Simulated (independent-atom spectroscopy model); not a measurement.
Photon attenuation of Ce₂NCl₃

Material: Ce₂NCl₃, density 4.625 g/cm³ (from a cell in the Crystallography Open Database). Calculated by the mixture rule from the Elam, Ravel and Sieber tables (narrow beam).

```
hν (keV)  μ/ρ (cm²/g)  half-value layer (mm)  photo (%)  coherent (%)  incoherent (%)
      10        161.0                0.00931       98.5           1.5             0.0
      15        54.74                 0.0274       97.0           2.8             0.2
      40        3.952                  0.379       86.7          10.4             2.9
      50        10.81                  0.139       96.2           2.7             1.1
   59.54        6.868                  0.218       95.0           3.2             1.7
     100        1.770                  0.847       88.2           5.2             6.6
     164       0.5320                   2.82       72.8           7.1            20.1
     200       0.3494                   4.29       63.3           7.5            29.2
     423       0.1151                   13.0       25.1           5.5            69.4
     479       0.1021                   14.7       20.6           4.9            74.5
```
